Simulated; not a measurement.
Here is the system:

PtS:
```cif
data_Pt2S2
_chemical_formula_sum 'Pt2 S2'
_space_group_name_H-M_alt 'P42/mmc'
_space_group_IT_number 131
_space_group_name_Hall '-P 4c 2'
_cell_length_a 3.50857
_cell_length_b 3.50857
_cell_length_c 6.05675
_cell_angle_alpha 90.000
_cell_angle_beta 90.000
_cell_angle_gamma 90.000
loop_
_atom_site_label
_atom_site_type_symbol
_atom_site_symmetry_multiplicity
_atom_site_Wyckoff_symbol
_atom_site_fract_x
_atom_site_fract_y
_atom_site_fract_z
_atom_site_occupancy
Pt1 Pt 2 c 0.00000 0.50000 0.00000 1
S1 S 2 e 0.00000 0.00000 0.25000 1
```

This is the HSE06-relaxed structure.

Q: All from HSE06 (plane waves, PAW), unless another level is named. Predict the Bader charges.

A: Pt +0.31, S -0.31 e.

Space group P4_2/mmc. This is the PtS (cooperite) structure type itself, started from a prototype cell; the Crystallography Open Database files this formula in space group No. 131, but the cells were not compared. Whether it is the stable phase at ambient conditions was not checked. The cell was relaxed with HSE06 under the symmetry of its start; whether a distortion lowers the energy is not shown. No spin polarisation was allowed. Scalar-relativistic: spin–orbit coupling is off unless named, which matters more the heavier the elements.

Potentials: the later of the program's two PAW sets.
